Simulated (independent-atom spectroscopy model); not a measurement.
Model calculation of the specular X-ray reflectivity by Parratt recursion with Névot-Croce roughness and Henke factors; no beam divergence or background; θ is the grazing angle of incidence, not 2θ. Photon energy 8047.8 eV (λ = 1.5406 Å).

Question: A film of MgF₂ lies on InP (density 4.81 g/cm³, roughness 0.5 nm). What thickness, density and surface roughness give this curve?

```tsv
θ (°)	log₁₀ R
0.1	-0.01
0.15	-0.01
0.2	-0.02
0.25	-0.05
0.3	-0.54
0.35	-3.75
0.4	-2.16
0.45	-1.98
0.5	-2.04
0.55	-2.22
0.6	-2.50
0.65	-2.89
0.7	-3.49
0.75	-4.43
0.8	-4.07
0.85	-3.67
0.9	-3.53
0.95	-3.54
1	-3.65
1.05	-3.87
1.1	-4.22
1.15	-4.79
1.2	-6.24
1.25	-5.45
1.3	-4.88
1.35	-4.69
1.4	-4.66
1.45	-4.74
1.5	-4.92
1.55	-5.21
1.6	-5.68
1.65	-6.41
1.7	-6.41
1.75	-5.95
1.8	-5.74
1.85	-5.68
1.9	-5.73
1.95	-5.88
2	-6.10
2.05	-6.41
2.1	-6.75
2.15	-6.89
2.2	-6.79
2.25	-6.68
2.3	-6.65
2.35	-6.69
2.4	-6.80
2.45	-6.96
2.5	-7.16
2.55	-7.35
2.6	-7.48
2.65	-7.53
2.7	-7.54
2.75	-7.56
2.8	-7.62
2.85	-7.71
2.9	-7.83
2.95	-7.97
3	-8.11
3.05	-8.22
```

Answer: The curve was made with thickness 9.42 nm, density 2.87 g/cm³ and roughness 0.78 nm. In a fit the fringe spacing fixes the thickness, the fringe contrast the density (the film is lighter than the substrate, whose critical angle can dominate), and the decay at high angle the roughness. Three successive clear minima on this grid, from 1.2° to 2.15°, give λ/(2Δsin θ) ≈ 9.3 nm without a refraction correction.
